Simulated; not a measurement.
# Electric field gradients in SiMo3 at a changed volume

The cell is an entry of the Crystallography Open Database (COD), relaxed with PBE at fixed cell and then changed (volume scaled by 0.96, ions relaxed).

```cif
data_SiMo3
_symmetry_space_group_name_H-M 'Pm-3n'
_symmetry_Int_Tables_number 223
_cell_length_a 4.8269
_cell_length_b 4.8269
_cell_length_c 4.8269
_cell_angle_alpha 90.000
_cell_angle_beta 90.000
_cell_angle_gamma 90.000
loop_
_atom_site_label
_atom_site_type_symbol
_atom_site_symmetry_multiplicity
_atom_site_Wyckoff_symbol
_atom_site_fract_x
_atom_site_fract_y
_atom_site_fract_z
Si Si 2 a 0.0000 0.0000 0.0000
Mo Mo 6 c 0.2500 0.0000 0.5000
```

One atom of each set is listed.

All values are calculated (DFT, PBE, plane waves and PAW, scalar-relativistic, 420 eV cutoff, Γ-centred 10×10×10 k-points, Fermi–Dirac smearing 0.05 eV), not measured.

V_zz is the principal component of the electric field gradient with the largest magnitude, η = (V_xx − V_yy)/V_zz and C_Q = eQV_zz/h. ν_Q = 3|C_Q|/[2I(2I − 1)].

Mo-95: I = 5/2, Q = -22.00 mb. Nuclear quadrupole moments: year-2017 set (Pyykkö).

(1) Which values are expected at the nuclei?

## Answers

(1) 

```
site  atoms                           first shell  C_Q (MHz)     η  ν_Q (MHz)
  Mo      6  10 Mo at 2.41–2.96 Å, 4 Si at 2.70 Å      -2.95  0.00      0.442
```

An axis of threefold or higher order runs through Mo, so V_zz lies along it and η is zero.

Si has no stable isotope with a ground-state quadrupole moment in the table, so these sites are left out.

With no gap above 0.1 eV, as in a metal, the gradients can converge slowly in k. Without spin–orbit coupling (the program notes it for Mo) the gradients can shift by some per cent, and by up to a factor of two, as the program warns. At this changed cell the PBE pressure is 13 GPa.

The relaxation (1 step) took 17 s of wall time (16 s of CPU time) and 0.6 GiB at its peak, on 1 thread of Intel Xeon 6975P-C (Granite Rapids) (x86_64; 16 cores open to the job, memory cap 3.0 GiB, no GPU), a shared host with a load of 0.5 a core.
